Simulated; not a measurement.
Computed with an electronic-structure code (plane waves, PAW, 600 eV cutoff): PBEsol, scalar-relativistic, no spin polarisation, 8×8×8 k-mesh, Gaussian smearing of 0.05 eV. The datasets are the program's generated set soft_2.

The calculation on XZn3, where X is one element, gave:

```json
{
 "Space group": "Pm-3m (No. 221)",
 "Conventional cell": "a = 4.523 Å, b = 4.523 Å, c = 4.523 Å, α = 90.00°, β = 90.00°, γ = 90.00°",
 "Volume": "23.12 Å³/atom",
 "Band gap": "zero (metallic)",
 "Density of states at the Fermi level": "1.0 states/(eV·atom)",
 "f electrons (orthogonalised atomic orbitals)": "X 0.55",
 "Formation energy from the elements (0 K, uncorrected)": "0.04 eV/atom (unstable against the elements)",
 "Bulk modulus (Birch–Murnaghan)": "48 GPa"
}
```

Sites: X on 1a, Zn on 3c.

Task: Which element is X?
A. Fr
B. Ra
C. Th
D. Ac

Result: D. X is Ac, so the compound is AcZn3.

The start was a prototype's sites filled with these elements, not a measured cell.

The equation of state has an unusual shape (B0′ outside 2.8 to 7.5), so B0 is less sure. Spin–orbit coupling, which matters for such heavy elements, is left out.

Cost: 5 of the runs behind this (PBEsol single point; inputs of 4 atoms) took 4.6 to 18 s of wall time each (median 4.7 s), on 4 threads (processor not recorded). The program was a development build.
